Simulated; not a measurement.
Input file for the program:

Input:
```yaml
crystal:
  lattice:
    - [0.0, 3.066221, 3.066221]
    - [3.066221, 0.0, 3.066221]
    - [3.066221, 3.066221, 0.0]
  atoms:
    - { symbol: Sb, position: [0.75, 0.75, 0.75] }
    - { symbol: Ga, position: [0.0, 0.0, 0.0] }
kpoints:
  mp_grid: { grid: [7, 7, 7] }
basis: { xc_grid: 2 }
hamiltonian:
  xc: pbesol
  pseudopotentials: { kind: paw }
scf:
  occupations: { method: gaussian, width: 0.05 }
relax:
  f_tol: 0.02
  max_steps: 150
  cell: {}
output: { eigenvalues: true }
```

Output (shortened):

```
Pseudopotential: Sb, paw, valence charge 15
Pseudopotential: Ga, paw, valence charge 13
Functional definition: PBEsol
Crystal: 2 atoms, lattice volume = 57.655 Å³
Basis set: ecut = 420 eV, 1139 PW (Γ), exchange–correlation on 60×60×60 points (8 copies of the dense FFT grid, shifted against one another)
Bands: 18, of which v1, the nominal top of the filled ones, is band 14 counted from 1 (13 counted from 0)
Symmetry: 24 space group operations
Space group: F-43m (ITA 216), of the structure as read, at distance tolerance 3.9e-5 Å
k-points: 20 of 343 (time reversal used)
SCF iter   1: F=—  HF=-10151.521348 eV  |F-HF|=—  |Δ(HF+E_count)|=         —  Δρ=2.44e-3  dr2=4.47e-3  ethr=1.77e-3  ⟨swp⟩=6.1  Hψ=1832  notcnv=0
preconditioner: auto → none
SCF iter   2: F=—  HF=-10151.518480 eV  |F-HF|=—  |Δ(HF+E_count)|=   2.87e-3  Δρ=1.10e-3  dr2=5.25e-4  ethr=1.60e-5  ⟨swp⟩=2.0  Hψ=709  notcnv=0
SCF iter   3: F=—  HF=-10151.518636 eV  |F-HF|=—  |Δ(HF+E_count)|=   1.56e-4  Δρ=2.84e-4  dr2=4.13e-5  ethr=1.88e-6  ⟨swp⟩=2.1  Hψ=641  notcnv=0
SCF iter   4: F=—  HF=-10151.518633 eV  |F-HF|=—  |Δ(HF+E_count)|=   3.06e-6  Δρ=1.71e-4  dr2=1.14e-5  ethr=1.48e-7  ⟨swp⟩=2.0  Hψ=541  notcnv=0
SCF iter   5: F=—  HF=-10151.518632 eV  |F-HF|=—  |Δ(HF+E_count)|=   1.20e-6  Δρ=3.62e-5  dr2=6.91e-7  ethr=4.06e-8  ⟨swp⟩=2.0  Hψ=541  notcnv=0
SCF iter   6: F=-10151.518632 eV  HF=-10151.518632 eV  |F-HF|=5.11e-9  |Δ(HF+E_count)|=   3.14e-7  Δρ=6.77e-6  dr2=2.52e-8  ethr=3.57e-10  ⟨swp⟩=6.5  Hψ=1727  notcnv=0
SCF 1 converged in 6 iterations: F = -10151.518632 eV  dr2 = 2.52e-8
relax step   1: F+E_penalty+E_count = -10151.51863208 eV  Δ(F+E_penalty+E_count) = +0.000e0 eV  max|allowed force component| = 1.943e-16 eV/Å  Δτ_max = 0.0000 Å  P = -0.473 GPa  Ω = 57.655 Å³  (6 SCF iters, dr2 threshold 1.00e-7 eV, accepted)
Crystal: 2 atoms, lattice volume = 56.938 Å³
iter 1 solved again at ethr=5.05e-7 eV; its pass at ethr=3.10e-3 eV (dr2=1.41e-4 eV) is discarded
SCF iter   1: F=—  HF=-10151.519551 eV  |F-HF|=—  |Δ(HF+E_count)|=         —  Δρ=4.39e-4  dr2=1.20e-4  ethr=5.05e-7  ⟨swp⟩=3.4  Hψ=2308  notcnv=0
preconditioner: auto → none
SCF iter   2: F=—  HF=-10151.519544 eV  |F-HF|=—  |Δ(HF+E_count)|=   6.93e-6  Δρ=2.08e-4  dr2=2.34e-5  ethr=4.30e-7  ⟨swp⟩=1.0  Hψ=360  notcnv=0
SCF iter   3: F=—  HF=-10151.519547 eV  |F-HF|=—  |Δ(HF+E_count)|=   3.27e-6  Δρ=3.66e-5  dr2=1.01e-6  ethr=8.35e-8  ⟨swp⟩=2.0  Hψ=441  notcnv=0
SCF iter   4: F=-10151.519547 eV  HF=-10151.519547 eV  |F-HF|=3.08e-8  |Δ(HF+E_count)|=   3.41e-7  Δρ=1.50e-5  dr2=9.48e-8  ethr=7.14e-10  ⟨swp⟩=7.0  Hψ=1866  notcnv=0
SCF 2 converged in 4 iterations: F = -10151.519547 eV  dr2 = 9.48e-8
relax step   2: F+E_penalty+E_count = -10151.51954657 eV  Δ(F+E_penalty+E_count) = -9.145e-4 eV  max|allowed force component| = 3.990e-17 eV/Å  Δτ_max = 0.0000 Å  P = +0.124 GPa  Ω = 56.938 Å³  energy of the carried Pulay correction = +1.465e-4 eV  (4 SCF …
Crystal: 2 atoms, lattice volume = 57.086 Å³
iter 1 solved again at ethr=3.63e-8 eV; its pass at ethr=3.10e-3 eV (dr2=1.02e-5 eV) is discarded
SCF iter   1: F=—  HF=-10151.519577 eV  |F-HF|=—  |Δ(HF+E_count)|=         —  Δρ=9.49e-5  dr2=5.54e-6  ethr=3.63e-8  ⟨swp⟩=2.8  Hψ=2197  notcnv=0
preconditioner: auto → none
SCF iter   2: F=—  HF=-10151.519575 eV  |F-HF|=—  |Δ(HF+E_count)|=   1.45e-6  Δρ=4.42e-5  dr2=1.04e-6  ethr=1.98e-8  ⟨swp⟩=1.0  Hψ=360  notcnv=0
SCF iter   3: F=—  HF=-10151.519575 eV  |F-HF|=—  |Δ(HF+E_count)|=   5.89e-8  Δρ=1.15e-5  dr2=9.26e-8  ethr=3.71e-9  ⟨swp⟩=2.0  Hψ=541  notcnv=0
SCF iter   4: F=-10151.519575 eV  HF=-10151.519575 eV  |F-HF|=4.62e-10  |Δ(HF+E_count)|=   4.82e-8  Δρ=3.37e-6  dr2=3.99e-9  ethr=1.38e-10  ⟨swp⟩=5.4  Hψ=1473  notcnv=0
SCF 3 converged in 4 iterations: F = -10151.519575 eV  dr2 = 3.99e-9
relax step   3: F+E_penalty+E_count = -10151.51957521 eV  Δ(F+E_penalty+E_count) = -2.864e-5 eV  max|allowed force component| = 6.129e-17 eV/Å  Δτ_max = 0.0000 Å  P = +0.004 GPa  Ω = 57.086 Å³  energy of the carried Pulay correction = +1.162e-4 eV  (4 SCF …
Crystal: 2 atoms, lattice volume = 57.086 Å³
iter 1 solved again at ethr=3.68e-7 eV; its pass at ethr=3.10e-3 eV (dr2=1.03e-4 eV) is discarded
SCF iter   1: F=—  HF=-10151.519454 eV  |F-HF|=—  |Δ(HF+E_count)|=         —  Δρ=1.02e-5  dr2=1.34e-8  ethr=3.68e-7  ⟨swp⟩=3.0  Hψ=2759  notcnv=0
preconditioner: auto → none
SCF iter   2: F=—  HF=-10151.519454 eV  |F-HF|=—  |Δ(HF+E_count)|=   2.84e-7  Δρ=7.14e-6  dr2=9.60e-9  ethr=4.78e-11  ⟨swp⟩=2.9  Hψ=729  notcnv=0
SCF iter   3: F=—  HF=-10151.519454 eV  |F-HF|=—  |Δ(HF+E_count)|=   5.89e-9  Δρ=1.34e-6  dr2=6.86e-10  ethr=3.43e-11  ⟨swp⟩=2.0  Hψ=527  notcnv=0
SCF iter   4: F=—  HF=-10151.519454 eV  |F-HF|=—  |Δ(HF+E_count)|=  3.66e-10  Δρ=4.34e-7  dr2=7.94e-11  ethr=2.45e-12  ⟨swp⟩=2.0  Hψ=541  notcnv=0
SCF iter   5: F=-10151.519454 eV  HF=-10151.519454 eV  |F-HF|=1.82e-12  |Δ(HF+E_count)|=  1.64e-11  Δρ=1.40e-7  dr2=4.29e-12  ethr=1.00e-12  ⟨swp⟩=6.1  Hψ=1588  notcnv=0
SCF 4 converged in 5 iterations: F = -10151.519454 eV  dr2 = 4.29e-12
relax step   4: F+E_penalty+E_count = -10151.51945411 eV  Δ(F+E_penalty+E_count) = +1.211e-4 eV  max|allowed force component| = 5.262e-17 eV/Å  Δτ_max = 0.0000 Å  P = +0.005 GPa  Ω = 57.086 Å³  stress off target by 4.90e-3 GPa  SCF on the basis re-selected at …
basis re-selected at this cell: Δ(F+E_penalty+E_count) = +1.211e-4 eV, ΔP = +0.001 GPa vs the last step
the relaxation is at rest under the 24 symmetry operations that the run kept from its start: a minimum is not shown …
SCF converged after 5 iterations
Stability not checked: this state was not tested for a lower state beside it, because too few of the mixer's solves of this state at the end of the SCF gave a …
Free energy (F): -10151.519454 eV
Harris-Foulkes:  -10151.519454 eV  (|F-HF|=1.82e-12)
Internal energy: -10151.519192 eV  (E = F + TS)
E sigma→0 (E₀):  -10151.519323 eV
Entropy (-TS):   -0.000262 eV (-0.131 meV/atom)
Fermi energy:    7.628000 eV
--- Per-component energies (eV) ---
  E_band       = -263.564216
  E_kinetic    = 323.660375
  E_local      = -3913.113154  (includes V_loc(G=0)·N_el)
  E_nonlocal   = 790.234921
  E_hartree    = 1798.316030
  E_xc         = -205.826513
  E_vxc        = -154.520144  (∫ρ·V_xc dr)
  E_paw        = -6449.693789  (= ΣΔE_a)
  E_vpaw       = -906.458213  (= ΣTr[D̂ρ^β])
  E_aug_tail   = -0.000103  (compensation charges beyond the density's cutoff)
  E_ewald      = -2496.291794
  E_core_change = 1.194835  (= ΣΔE_core)
  E_smearing   = -0.000262  (= −TS)
  E_closure    =  0.000000  (closes the sum)
  Σ components = -10151.519454   (vs F -10151.519454, Δ=0.00e0)
  [band-id]    e_kinetic+e_local+e_nonlocal+2·e_hartree+e_vxc+e_vpaw+e_augmentation_tail = -263.564259   (vs E_band -263.564216, Δ=-4.36e-5)
--- Forces (eV/Å), atoms counted from 1 ---
  atom   1  Sb     0.00000000     0.00000000     0.00000000
  atom   2  Ga     0.00000000     0.00000000     0.00000000
  max |Σ_I F_I| component: 4.63e-17 eV/Å
--- Stress (GPa, compression-positive) ---
        0.004903       0.000000       0.000000
        0.000000       0.004903       0.000000
        0.000000       0.000000       0.004903
  P = ⅓ Tr σ = 0.0049 GPa (0.049 kbar)
--- Band table (eV; the first three rows and the last of 20) ---
  k-point 0: bands = ["-21.0993", "-21.0993", "-21.0993", "-21.0787", "-21.0787", "-7.4009", "-7.4009", "-7.4009", "-7.3508", "-7.3508", "-3.9194", "7.6024", "7.6047", "7.6047", "7.6047", "10.3712", "10.3712", "10.3712"]
  k-point 1: bands = ["-21.0992", "-21.0987", "-21.0987", "-21.0786", "-21.0786", "-7.4066", "-7.3985", "-7.3985", "-7.3512", "-7.3512", "-3.7100", "5.2770", "7.2869", "7.2869", "8.6114", "10.8035", "10.8035", "11.2074"]
  k-point 2: bands = ["-21.0989", "-21.0975", "-21.0975", "-21.0782", "-21.0782", "-7.4191", "-7.3934", "-7.3934", "-7.3514", "-7.3514", "-3.1269", "3.0343", "6.7853", "6.7853", "8.2695", "11.3125", "11.3125", "13.3180"]
  k-point 19: bands = ["-21.0990", "-21.0965", "-21.0935", "-21.0792", "-21.0768", "-7.4412", "-7.3824", "-7.3782", "-7.3568", "-7.3514", "-1.5120", "0.9976", "3.9973", "4.9342", "10.1735", "12.0546", "12.6766", "12.8927"]
--- Relaxed structure (3 steps of the walk, 3 accepted, 1 SCFs on fresh bases) ---
  F+E_penalty+E_count = -10151.51945411 eV   max|allowed force component| = 5.262e-17 eV/Å   (the final SCF, on the basis selected at the relaxed cell)
  cell:  # Å, volume = 57.0860 Å³
    - [0.0, 3.056092505850353, 3.056092505850353]
    - [3.056092505850353, 0.0, 3.056092505850353]
    - [3.056092505850353, 3.056092505850353, 0.0]
  atoms:
    - { symbol: Sb, position: [0.7499999999999998, 0.7499999999999998, 0.7499999999999998] }
    - { symbol: Ga, position: [0.0, 0.0, 0.0] }
```

Cost: very roughly 13 core-seconds on shared cores.

The cell was relaxed with PBEsol under the symmetry of its start. Scalar-relativistic: spin–orbit coupling is off unless named, which matters more the heavier the elements.

Potentials: the later of the program's two PAW sets.

The program is a plane-wave DFT code.
